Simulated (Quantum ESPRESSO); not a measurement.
```yaml
crystal:
  lattice:
    - [0.00000, 4.51563, 4.51563]
    - [4.51563, 0.00000, 4.51563]
    - [4.51563, 4.51563, 0.00000]
  atoms:
    - { symbol: Na, position: [0.62500, 0.62500, 0.62500] }
    - { symbol: Na, position: [0.12500, 0.62500, 0.62500] }
    - { symbol: Na, position: [0.62500, 0.62500, 0.12500] }
    - { symbol: Na, position: [0.62500, 0.12500, 0.62500] }
    - { symbol: Mo, position: [0.00000, 0.00000, 0.00000] }
    - { symbol: Mo, position: [0.25000, 0.25000, 0.25000] }
    - { symbol: O, position: [0.36330, 0.36330, 0.36330] }
    - { symbol: O, position: [0.33990, 0.88670, 0.88670] }
    - { symbol: O, position: [0.36330, 0.36330, 0.91010] }
    - { symbol: O, position: [0.88670, 0.33990, 0.88670] }
    - { symbol: O, position: [0.91010, 0.36330, 0.36330] }
    - { symbol: O, position: [0.88670, 0.88670, 0.88670] }
    - { symbol: O, position: [0.36330, 0.91010, 0.36330] }
    - { symbol: O, position: [0.88670, 0.88670, 0.33990] }
```
The cell comes from the Materials Project (a computed structure). It is Na2MoO4 in Fd-3m; whether this form has been observed was not checked. Stability against distortions was not tested. Forces on the atoms reach 0.15 eV/Å at this level. The run has no spin polarisation.

A lattice sum over point charges, one formal value an element (Na +1, Mo +6, O -2), with no Sternheimer factor, costs far less than a self-consistent run. Taken along the main axis of each site's self-consistent tensor, it gives:

| site | V along that axis, point charges (a.u.) |
|---|---|
| Na (atoms 1, 2, 3, 4) | -0.012 |
| O (atoms 7, 8, 9, 10, 11, 12, …) | 0.286 |

How do the values of a PBE PAW density (pw.x of a modified build of Quantum ESPRESSO, JTH datasets) with the all-electron reconstruction of Petrilli and co-workers compare?


```json
[
 {"site": "Na", "Vzz, PAW (a.u.)": "0.104", "PAW over point charges": "-8.9"},
 {"site": "O", "Vzz, PAW (a.u.)": "0.225", "PAW over point charges": "0.8"}
]
```
Along that axis the sign differs on Na.  Cores are frozen. Against all-electron runs on small test molecules, this scheme's |Vzz| missed by −2 to +6 % on O. Na had no test against all-electron runs.
